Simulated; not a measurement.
A relaxed structure of TiCo is spoiled in several ways and relaxed again each time (noise and exchanges are one random draw each; pressure is positive under compression). Calculation: PBE (plane waves to 420 eV, PAW, scalar-relativistic).

Space group Pm-3m (No. 221); a = b = c = 2.986 Å, α = β = γ = 90.00°

| atom | site | symmetry | x | y | z |
|---|---|---|---|---|---|
| Ti | 1a | m-3m | 0.0000 | 0.0000 | 0.0000 |
| Co | 1b | m-3m | 0.5000 | 0.5000 | 0.5000 |

```tsv
change	first pressure (GPa)	largest first force (eV/Å)	released (eV/atom)	moves	outcome	final group	E − E(parent) (eV/atom)
deformed by the Cartesian strain tensor (xx, yy, zz, yz, xz, xy) = (-0.014, -0.106, -0.157, 0.000, 0.028, -0.045)	91.9	0.00	0.82	16	returns to the parent	Pm-3m	0.00
with one Ti and one Co atom exchanged in a cell of 4 atoms	3.9	2.52	0.11	7	trapped higher	P4/nmm	+0.24
with one Co and one Ti atom exchanged in a cell of 4 atoms	3.9	2.52	0.11	7	trapped higher	P4/nmm	+0.24
```

The exchanged pair stays exchanged: it costs 0.9 eV for the cell of 4 atoms (one exchange in a very small cell, not a dilute defect).

The exchanged pair stays exchanged: it costs 0.9 eV for the cell of 4 atoms (one exchange in a very small cell, not a dilute defect).

First-step values come from each run's starting, coarser k-mesh (11×12×13, 6×11×11). Each cell has its own k-point mesh; energy differences are given only to the digits this allows. Spin states reached: ferromagnetic; spin orders were not searched systematically.
